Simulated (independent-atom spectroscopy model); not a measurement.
Ion backscattering of Al₂CrS₄

Material: Al₂CrS₄, density 3.051 g/cm³ (from a DFT-relaxed cell). Calculated for a thin film: kinematic factor at the mean atomic weight, Rutherford cross section in the laboratory frame with L'Ecuyer screening, area = atoms × cross section. Energy loss, isotope splitting and nuclear resonances are left out, resolution is ideal, and atoms about as light as the ion give no peak.

Conditions: 1 MeV ⁴He ions, scattering angle 170°.

```
energy (keV)  assignment  relative intensity  kinematic factor  cross section (b/sr)
         553          Al                32.6            0.5525                 0.848
         608           S               100.0            0.6076                  1.30
         736          Cr                57.2            0.7362                  2.97
```

Q: How do the shares of the listed intensity compare with the atomic fractions?

A: S: 52.7 % of the intensity, 57.1 % of the atoms; Cr: 30.1 % of the intensity, 14.3 % of the atoms; Al: 17.2 % of the intensity, 28.6 % of the atoms. The Rutherford cross section grows roughly as Z².
